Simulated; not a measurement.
Crystals of one structure type (rock salt), relaxed and computed with PBE in a plane-wave PAW code.

| crystal | a (Å) | ΔH_f (eV/atom) | B₀ by P(V) fit (GPa) |
|---|---|---|---|
| ZrRu | 5.356 | 0.05 | 140 |
| NbRu | 5.195 | 0.37 | 188 |
| MoRu | 5.101 | 0.88 | 214 |
| TaRu | [?] | [?] | [?] |

Fill in the missing entries.


- TaRu, a (Å): 5.206
- TaRu, ΔH_f (eV/atom): 0.34
- TaRu, B₀ by P(V) fit (GPa): 200

Typed or built starts, not in the databases checked: ZrRu, rock salt; NbRu, rock salt; MoRu, rock salt; TaRu, rock salt. All cells were relaxed under the symmetry of their starts (and spin orders); stability against distortions was not tested throughout. Rows with no word on spin ran without spin polarisation. Spin–orbit coupling is left out wherever it is not named.

Potentials: the earlier of the program's two PAW sets.

Formation energies count from the lowest solids of the elements computed at the same level, not from gases.
